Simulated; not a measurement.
Input file for the program:

Input:
```yaml
crystal:
  lattice:
    - [3.0378703675, 0.0, 0.0]
    - [-1.5189351838, 2.6308729117, 0.0]
    - [0.0, 0.0, 13.6364491516]
  atoms:
    - { symbol: Ti, position: [0.3333333333, 0.6666666667, 0.0832829732] }
    - { symbol: Ti, position: [0.6666666667, 0.3333333333, 0.9167170268] }
    - { symbol: Ti, position: [0.6666666667, 0.3333333333, 0.5832829732] }
    - { symbol: Ti, position: [0.3333333333, 0.6666666667, 0.4167170268] }
    - { symbol: Al, position: [0.3333333333, 0.6666666667, 0.75] }
    - { symbol: Al, position: [0.6666666667, 0.3333333333, 0.25] }
    - { symbol: C, position: [0.0, 0.0, 0.0] }
    - { symbol: C, position: [0.0, 0.0, 0.5] }
kpoints:
  mp_grid: { grid: [15, 15, 3] }
basis: { xc_grid: 2 }
hamiltonian:
  xc: pbesol
  pseudopotentials: { kind: paw }
scf:
  occupations: { method: gaussian, width: 0.05 }
relax:
  f_tol: 0.002
  max_steps: 60
  cell: { stress_tol: 0.015 }
output: { eigenvalues: true }
```

Output (shortened):

```
Pseudopotential: Ti, paw, valence charge 12
Pseudopotential: Al, paw, valence charge 3
Pseudopotential: C, paw, valence charge 4
Functional definition: PBEsol
Crystal: 8 atoms, lattice volume = 108.986 Å³
Basis set: ecut = 420 eV, 2121 PW (Γ), exchange–correlation on 48×48×192 points (8 copies of the dense FFT grid, shifted against one another)
Bands: 39, of which v1, the nominal top of the filled ones, is band 31 counted from 1 (30 counted from 0)
Symmetry: 24 space group operations
Space group: P63/mmc (ITA 194), of the structure as read, at distance tolerance 4.8e-5 Å
k-points: 54 of 675
SCF iter   1: F=—  HF=-11444.167155 eV  |F-HF|=—  |Δ(HF+E_count)|=         —  Δρ=6.23e-3  dr2=3.91e-2  ethr=1.77e-3  ⟨swp⟩=5.9  Hψ=8669  notcnv=0  defer=7
preconditioner: auto → Kerker (q_TF=auto, 2.483 Å⁻¹)
SCF iter   2: F=—  HF=-11444.156576 eV  |F-HF|=—  |Δ(HF+E_count)|=   1.06e-2  Δρ=2.67e-3  dr2=7.91e-3  ethr=6.31e-5  ⟨swp⟩=3.0  Hψ=4162  notcnv=0  defer=147
SCF iter   3: F=—  HF=-11444.154329 eV  |F-HF|=—  |Δ(HF+E_count)|=   2.25e-3  Δρ=6.01e-4  dr2=4.10e-4  ethr=1.28e-5  ⟨swp⟩=2.0  Hψ=2761  notcnv=0  defer=147
SCF iter   4: F=—  HF=-11444.154254 eV  |F-HF|=—  |Δ(HF+E_count)|=   7.42e-5  Δρ=1.95e-4  dr2=7.17e-5  ethr=6.62e-7  ⟨swp⟩=2.0  Hψ=2575  notcnv=0  defer=147
SCF iter   5: F=—  HF=-11444.154129 eV  |F-HF|=—  |Δ(HF+E_count)|=   1.26e-4  Δρ=3.51e-5  dr2=4.57e-6  ethr=1.16e-7  ⟨swp⟩=2.0  Hψ=2557  notcnv=0  defer=147
SCF iter   6: F=—  HF=-11444.154128 eV  |F-HF|=—  |Δ(HF+E_count)|=   7.58e-7  Δρ=8.74e-6  dr2=1.26e-7  ethr=7.36e-9  ⟨swp⟩=2.0  Hψ=2607  notcnv=0  defer=147
SCF iter   7: F=-11444.154128 eV  HF=-11444.154128 eV  |F-HF|=8.58e-9  |Δ(HF+E_count)|=   2.65e-8  Δρ=1.49e-6  dr2=9.60e-9  ethr=1.61e-10  ⟨swp⟩=9.2  Hψ=8002  notcnv=0
SCF 1 converged in 7 iterations: F = -11444.154128 eV  dr2 = 9.60e-9
relax step   1: F+E_penalty+E_count = -11444.15412800 eV  Δ(F+E_penalty+E_count) = +0.000e0 eV  max|allowed force component| = 1.494e-2 eV/Å  Δτ_max = 0.0000 Å  P = -0.033 GPa  Ω = 108.986 Å³  (7 SCF iters, dr2 threshold 1.00e-7 eV, accepted)
Crystal: 8 atoms, lattice volume = 108.862 Å³
iter 1 solved again at ethr=1.99e-7 eV; its pass at ethr=3.10e-3 eV (dr2=1.23e-4 eV) is discarded
SCF iter   1: F=—  HF=-11444.154348 eV  |F-HF|=—  |Δ(HF+E_count)|=         —  Δρ=1.99e-4  dr2=1.23e-4  ethr=1.99e-7  ⟨swp⟩=2.8  Hψ=9947  notcnv=0
preconditioner: auto → Kerker (q_TF=auto, 2.484 Å⁻¹)
SCF iter   2: F=—  HF=-11444.154341 eV  |F-HF|=—  |Δ(HF+E_count)|=   7.15e-6  Δρ=1.02e-4  dr2=4.34e-5  ethr=1.99e-7  ⟨swp⟩=1.4  Hψ=2149  notcnv=0
SCF iter   3: F=—  HF=-11444.154224 eV  |F-HF|=—  |Δ(HF+E_count)|=   1.17e-4  Δρ=2.80e-5  dr2=3.06e-6  ethr=7.00e-8  ⟨swp⟩=2.0  Hψ=2461  notcnv=0
SCF iter   4: F=—  HF=-11444.154217 eV  |F-HF|=—  |Δ(HF+E_count)|=   7.43e-6  Δρ=1.18e-5  dr2=3.26e-7  ethr=4.93e-9  ⟨swp⟩=2.1  Hψ=2833  notcnv=0
iter 5 did not close the SCF: its close was put off for the readings that it lacked (scf_convergence_deferred on its scf_iter line)
SCF iter   5: F=-11444.154216 eV  HF=-11444.154216 eV  |F-HF|=1.60e-9  |Δ(HF+E_count)|=   7.09e-8  Δρ=3.39e-6  dr2=7.71e-9  ethr=5.26e-10  ⟨swp⟩=2.0  Hψ=2846  notcnv=0
SCF iter   6: F=-11444.154216 eV  HF=-11444.154216 eV  |F-HF|=5.44e-10  |Δ(HF+E_count)|=  3.55e-10  Δρ=7.51e-7  dr2=8.18e-10  ethr=1.24e-11  ⟨swp⟩=2.1  Hψ=6745  notcnv=0
SCF 2 converged in 6 iterations: F = -11444.154216 eV  dr2 = 8.18e-10
relax step   2: F+E_penalty+E_count = -11444.15421647 eV  Δ(F+E_penalty+E_count) = -8.847e-5 eV  max|allowed force component| = 1.058e-2 eV/Å  Δτ_max = 0.0016 Å  P = +0.070 GPa  Ω = 108.862 Å³  energy of the carried Pulay correction = +8.811e-5 eV  (6 SCF …
Crystal: 8 atoms, lattice volume = 108.933 Å³
iter 1 solved again at ethr=3.46e-8 eV; its pass at ethr=3.10e-3 eV (dr2=2.15e-5 eV) is discarded
SCF iter   1: F=—  HF=-11444.154311 eV  |F-HF|=—  |Δ(HF+E_count)|=         —  Δρ=9.08e-5  dr2=2.19e-5  ethr=3.46e-8  ⟨swp⟩=2.3  Hψ=9693  notcnv=0
preconditioner: auto → Kerker (q_TF=auto, 2.484 Å⁻¹)
SCF iter   2: F=—  HF=-11444.154205 eV  |F-HF|=—  |Δ(HF+E_count)|=   1.06e-4  Δρ=4.58e-5  dr2=7.80e-6  ethr=3.46e-8  ⟨swp⟩=1.5  Hψ=2182  notcnv=0
SCF iter   3: F=—  HF=-11444.154198 eV  |F-HF|=—  |Δ(HF+E_count)|=   6.70e-6  Δρ=1.69e-5  dr2=7.74e-7  ethr=1.26e-8  ⟨swp⟩=2.0  Hψ=2517  notcnv=0
SCF iter   4: F=—  HF=-11444.154198 eV  |F-HF|=—  |Δ(HF+E_count)|=   1.62e-7  Δρ=4.83e-6  dr2=6.50e-8  ethr=1.25e-9  ⟨swp⟩=2.0  Hψ=2790  notcnv=0
iter 5 did not close the SCF: its close was put off for the readings that it lacked (scf_convergence_deferred on its scf_iter line)
SCF iter   5: F=-11444.154198 eV  HF=-11444.154198 eV  |F-HF|=3.57e-10  |Δ(HF+E_count)|=   1.63e-8  Δρ=1.32e-6  dr2=1.32e-9  ethr=1.05e-10  ⟨swp⟩=2.0  Hψ=2767  notcnv=0
SCF iter   6: F=-11444.154198 eV  HF=-11444.154198 eV  |F-HF|=9.82e-11  |Δ(HF+E_count)|=  1.13e-10  Δρ=2.83e-7  dr2=1.32e-10  ethr=2.13e-12  ⟨swp⟩=1.8  Hψ=5843  notcnv=0
SCF 3 converged in 6 iterations: F = -11444.154198 eV  dr2 = 1.32e-10
relax step   3: F+E_penalty+E_count = -11444.15419780 eV  Δ(F+E_penalty+E_count) = +1.866e-5 eV  max|allowed force component| = 2.753e-4 eV/Å  Δτ_max = 0.0008 Å  P = +0.002 GPa  Ω = 108.933 Å³  energy of the carried Pulay correction = +3.786e-5 eV  (6 SCF …
Crystal: 8 atoms, lattice volume = 108.933 Å³
iter 1 solved again at ethr=3.08e-8 eV; its pass at ethr=3.10e-3 eV (dr2=1.91e-5 eV) is discarded
SCF iter   1: F=—  HF=-11444.154273 eV  |F-HF|=—  |Δ(HF+E_count)|=         —  Δρ=1.71e-6  dr2=1.96e-9  ethr=3.08e-8  ⟨swp⟩=3.3  Hψ=13493  notcnv=0
preconditioner: auto → Kerker (q_TF=auto, 2.484 Å⁻¹)
SCF iter   2: F=—  HF=-11444.154163 eV  |F-HF|=—  |Δ(HF+E_count)|=   1.10e-4  Δρ=7.92e-7  dr2=4.27e-10  ethr=3.17e-12  ⟨swp⟩=3.0  Hψ=4502  notcnv=0
SCF iter   3: F=—  HF=-11444.154163 eV  |F-HF|=—  |Δ(HF+E_count)|=  3.09e-11  Δρ=4.98e-7  dr2=1.81e-10  ethr=1.00e-12  ⟨swp⟩=1.0  Hψ=2106  notcnv=0
SCF iter   4: F=—  HF=-11444.154163 eV  |F-HF|=—  |Δ(HF+E_count)|=  4.00e-11  Δρ=1.47e-7  dr2=3.42e-11  ethr=1.00e-12  ⟨swp⟩=1.0  Hψ=2106  notcnv=0
iter 5 did not close the SCF: its close was put off for the readings that it lacked (scf_convergence_deferred on its scf_iter line)
SCF iter   5: F=-11444.154163 eV  HF=-11444.154163 eV  |F-HF|=9.09e-12  |Δ(HF+E_count)|=    0.00e0  Δρ=3.72e-8  dr2=4.57e-12  ethr=1.00e-12  ⟨swp⟩=1.0  Hψ=2106  notcnv=0
iter 6 did not close the SCF: its close was put off for the readings that it lacked (scf_convergence_deferred on its scf_iter line)
SCF iter   6: F=-11444.154163 eV  HF=-11444.154163 eV  |F-HF|=7.28e-12  |Δ(HF+E_count)|=  3.64e-12  Δρ=1.93e-8  dr2=6.74e-13  ethr=1.00e-12  ⟨swp⟩=1.0  Hψ=2106  notcnv=0
iter 7 did not close the SCF: its close was put off for the readings that it lacked (scf_convergence_deferred on its scf_iter line)
SCF iter   7: F=-11444.154163 eV  HF=-11444.154163 eV  |F-HF|=0.00e0  |Δ(HF+E_count)|=    0.00e0  Δρ=6.99e-9  dr2=7.23e-14  ethr=1.00e-12  ⟨swp⟩=1.0  Hψ=2106  notcnv=0
iter 8 did not close the SCF: its close was put off for the readings that it lacked (scf_convergence_deferred on its scf_iter line)
SCF iter   8: F=-11444.154163 eV  HF=-11444.154163 eV  |F-HF|=0.00e0  |Δ(HF+E_count)|=  1.82e-12  Δρ=3.53e-9  dr2=1.52e-14  ethr=1.00e-12  ⟨swp⟩=1.0  Hψ=2106  notcnv=0
SCF iter   9: F=-11444.154163 eV  HF=-11444.154163 eV  |F-HF|=5.46e-12  |Δ(HF+E_count)|=  1.82e-12  Δρ=8.61e-10  dr2=8.96e-16  ethr=1.00e-12  ⟨swp⟩=2.5  Hψ=5241  notcnv=0
SCF 4 converged in 9 iterations: F = -11444.154163 eV  dr2 = 8.96e-16
relax step   4: F+E_penalty+E_count = -11444.15416345 eV  Δ(F+E_penalty+E_count) = +3.435e-5 eV  max|allowed force component| = 2.889e-4 eV/Å  Δτ_max = 0.0000 Å  P = +0.001 GPa  Ω = 108.933 Å³  stress off target by 2.77e-3 GPa  SCF on the basis re-selected at …
basis re-selected at this cell: Δ(F+E_penalty+E_count) = +3.435e-5 eV, ΔP = -0.001 GPa vs the last step
the relaxation is at rest under the 24 symmetry operations that the run kept from its start: a minimum is not shown …
SCF converged after 9 iterations
Stability not checked: this state was not tested for a lower state beside it, because too few of the mixer's solves of this state at the end of the SCF gave a …
Free energy (F): -11444.154163 eV
Harris-Foulkes:  -11444.154163 eV  (|F-HF|=5.46e-12)
Internal energy: -11444.151833 eV  (E = F + TS)
E sigma→0 (E₀):  -11444.152998 eV
Entropy (-TS):   -0.002331 eV (-0.291 meV/atom)
Fermi energy:    11.669595 eV
--- Per-component energies (eV) ---
  E_band       = -617.433537
  E_kinetic    = 1319.403661
  E_local      = -5544.390235  (includes V_loc(G=0)·N_el)
  E_nonlocal   = 106.048651
  E_hartree    = 2435.520079
  E_xc         = -566.619298
  E_vxc        = -670.490550  (∫ρ·V_xc dr)
  E_paw        = -5187.721017  (= ΣΔE_a)
  E_vpaw       = -699.045720  (= ΣTr[D̂ρ^β])
  E_aug_tail   = 0.000500  (compensation charges beyond the density's cutoff)
  E_ewald      = -4007.032189
  E_core_change = 0.638016  (= ΣΔE_core)
  E_smearing   = -0.002331  (= −TS)
  E_closure    = 0.000000  (closes the sum)
  Σ components = -11444.154163   (vs F -11444.154163, Δ=0.00e0)
  [band-id]    e_kinetic+e_local+e_nonlocal+2·e_hartree+e_vxc+e_vpaw+e_augmentation_tail = -617.433536   (vs E_band -617.433537, Δ=1.38e-6)
--- Forces (eV/Å), atoms counted from 1 ---
  atom   1  Ti     0.00000000     0.00000000     0.00028894
  atom   2  Ti     0.00000000     0.00000000    -0.00028894
  atom   3  Ti     0.00000000     0.00000000     0.00028894
  atom   4  Ti     0.00000000     0.00000000    -0.00028894
  atom   5  Al     0.00000000     0.00000000     0.00000000
  atom   6  Al     0.00000000     0.00000000     0.00000000
  atom   7  C      0.00000000     0.00000000     0.00000000
  atom   8  C      0.00000000     0.00000000     0.00000000
  max |Σ_I F_I| component: 3.47e-17 eV/Å
--- Stress (GPa, compression-positive) ---
        0.000141       0.000000       0.000000
        0.000000       0.000141       0.000000
        0.000000       0.000000       0.002766
  P = ⅓ Tr σ = 0.0010 GPa (0.010 kbar)
--- Band table (eV; the first three rows and the last of 54) ---
  k-point 0: bands = ["-44.5479", "-44.5478", "-44.4664", "-44.4663", "-21.2177", "-21.2152", "-20.7906", "-20.7879", "-20.6961", "-20.6961", "-20.6960", "-20.6960", "-20.6413", "-20.6413", "-20.6413", "-20.6413", "0.4611", "0.5462", "3.7197", "4.2152", …
  k-point 1: bands = ["-44.5479", "-44.5478", "-44.4664", "-44.4663", "-21.2171", "-21.2158", "-20.7900", "-20.7886", "-20.6961", "-20.6961", "-20.6961", "-20.6961", "-20.6413", "-20.6413", "-20.6413", "-20.6413", "0.4815", "0.5240", "3.8263", "4.0696", …
  k-point 2: bands = ["-44.5448", "-44.5447", "-44.4649", "-44.4648", "-21.2126", "-21.2102", "-20.7976", "-20.7950", "-20.7087", "-20.7085", "-20.7026", "-20.7026", "-20.6562", "-20.6561", "-20.6427", "-20.6427", "0.5265", "0.6067", "3.8132", "4.2827", …
  k-point 53: bands = ["-44.4464", "-44.4464", "-44.4464", "-44.4464", "-21.0611", "-21.0611", "-21.0604", "-21.0604", "-21.0505", "-21.0504", "-20.8721", "-20.8721", "-20.7927", "-20.7927", "-20.7920", "-20.7920", "2.1093", "2.1093", "7.7996", "7.7996", …
--- Relaxed structure (3 steps of the walk, 3 accepted, 1 SCFs on fresh bases) ---
  F+E_penalty+E_count = -11444.15416345 eV   max|allowed force component| = 2.889e-4 eV/Å   (the final SCF, on the basis selected at the relaxed cell)
  cell:  # Å, volume = 108.9325 Å³
    - [3.037594960261818, 2.8864913599286085e-11, 0.0]
    - [-1.5187974801559068, 2.630634401979884, 0.0]
    - [0.0, 0.0, 13.632242069780093]
  atoms:
    - { symbol: Ti, position: [0.3333333333333333, 0.6666666666666665, 0.0833457566270667] }
    - { symbol: Ti, position: [0.6666666666666665, 0.3333333333333333, 0.9166542433729333] }
    - { symbol: Ti, position: [0.6666666666666665, 0.3333333333333333, 0.5833457566270667] }
    - { symbol: Ti, position: [0.3333333333333333, 0.6666666666666665, 0.4166542433729332] }
    - { symbol: Al, position: [0.3333333333333333, 0.6666666666666665, 0.7499999999999999] }
    - { symbol: Al, position: [0.6666666666666665, 0.3333333333333333, 0.24999999999999994] }
    - { symbol: C, position: [0.0, 0.0, 0.0] }
    - { symbol: C, position: [0.0, 0.0, 0.4999999999999999] }
```

Cost: around 50 core-seconds (rough) on shared cores.

Space group P6_3/mmc. The first step of the workflow began from a Materials Project structure, measured or hypothetical; the Crystallography Open Database copy checked does not list it. Whether it is the stable phase at ambient conditions was not checked. The PBEsol relaxation kept the symmetry of its start; whether a distortion lowers the energy is not shown. The run is not spin-polarised.

Potentials: the later of the program's two PAW sets.

The program is a plane-wave DFT code.
